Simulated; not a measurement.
# Y₃Mg₂TiS₈ — field gradients at the nuclei

The cell is a Materials Project structure (computed, not necessarily an observed phase), taken as it stands.

Space group R-3m:H (No. 166); a = 7.8171, c = 18.7442 Å, γ = 120.00°.

```csv
site,Wyckoff,site symmetry,x,y,z
Y,9e,.2/m,0.6667,0.8333,0.3333
Mg,6c,3m,0.0000,0.0000,0.8754
Ti,3b,-3m,0.0000,0.0000,0.5000
S7,18h,.m,0.6898,0.8449,0.5781
S9,6c,3m,0.0000,0.0000,0.2543
```

One atom of each set is listed; the run and its k-mesh use a cell of 14 atoms with edges of 7.71, 7.71, 7.71 Å.

The numbers come from a DFT calculation (PBE, plane waves and PAW, scalar-relativistic, collinear spin, 420 eV cutoff, Γ-centred 5×5×5 k-points, Fermi–Dirac smearing 0.02 eV). Start moments as typed (μB): 1 on each Ti, none on the rest.

C_Q = eQV_zz/h, which is 24.18 MHz for Q = 1 b and V_zz = 10²¹ V/m²; η = (V_xx − V_yy)/V_zz.

Mg-25: I = 5/2, Q = 199.4 mb; 49Ti: I = 7/2, Q = 247.0 mb; ³³S: I = 3/2, Q = -69.40 mb. Nuclear quadrupole moments: year-2017 set (Pyykkö).

| site | atoms | first shell | V_zz (10²¹ V/m²) | η | C_Q (MHz) |
| --- | --- | --- | --- | --- | --- |
| Y | 3 | 6 S at 2.70–2.74 Å | 1.73 | 0.96 | – |
| Mg | 2 | 4 S at 2.43–2.51 Å | 0.19 | 0.00 | 0.924 |
| Ti | 1 | 6 S at 2.56 Å | -4.57 | 0.00 | -27.3 |
| S7 | 6 | 1 Mg at 2.51 Å, 1 Ti at 2.56 Å, 2 Y at 2.74 Å | 3.85 | 0.42 | -6.46 |
| S9 | 2 | 1 Mg at 2.43 Å, 3 Y at 2.70 Å | 2.58 | 0.00 | -4.32 |

An axis of threefold or higher order runs through Mg, Ti and S9, so V_zz lies along it and η is zero.

Y has no stable isotope with a ground-state quadrupole moment in the table, so no C_Q is given.

With no gap above 0.1 eV, as in a metal, the gradients can converge slowly in k. Without spin–orbit coupling (the program notes it for Y) the gradients can shift by some per cent, and by up to a factor of two, as the program warns. Semilocal functionals can leave a metal where correlation in the d or f shell opens a gap in the real compound, and that would change the values at and beside Ti. All moments are parallel here, as the start or the cell imposes; many such compounds order antiparallel, where fields and spin densities carried over to other atoms largely cancel. The magnetic order is the one that the run reached from its start moments, not necessarily the measured one (the real compound may not order at all). Where η is near 1 the sign of V_zz means little.

The run took 2.4 min of wall time (2.4 min of CPU time) and 1.1 GiB at its peak, on 1 thread of Arm Neoverse V1 (aarch64; 8 cores open to the job, memory cap 3.0 GiB, no GPU), a shared host with a load of 0.9 a core.
